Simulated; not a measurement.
SnO2:
Space group P4₂/mnm (No. 136); a = 4.8275 Å, b = 4.8275 Å, c = 3.2382 Å, α = 90.00°, β = 90.00°, γ = 90.00°

| atom | site | symmetry | x | y | z |
|---|---|---|---|---|---|
| Sn | 2a | m.mm | 0.0000 | 0.0000 | 0.0000 |
| O | 4f | m.2m | 0.3066 | 0.3066 | 0.0000 |

Relaxed at zero pressure with PBE (plane waves, PAW).

Problem. The volume is raised by 3 % and shape and atoms relax at that volume. What pressure results, and how do the axes share the change?

Solution. -4.5 GPa; a 1.3 %, b 1.3 %, c 0.4 %; the energy rises by 6 meV/atom.

Problem. The gap sampled on the k-mesh is 0.68 eV before. And after?

Solution. 0.42 eV.

Problem. Give the new structure.

Solution. 
Space group P4₂/mnm (No. 136); a = 4.889 Å, b = 4.889 Å, c = 3.252 Å, α = 90.00°, β = 90.00°, γ = 90.00°

```tsv
atom	site	symmetry	x	y	z
Sn	2a	m.mm	0.0000	0.0000	0.0000
O	4f	m.2m	0.3073	0.3073	0.0000
```

The phase is kept; no other phase was compared at this pressure.

Space group P4_2/mnm (rutile). The cell was relaxed with PBE under the symmetry of its start. Scalar-relativistic: spin–orbit coupling is off unless named, which matters more the heavier the elements.

Potentials: the later of the program's two PAW sets.
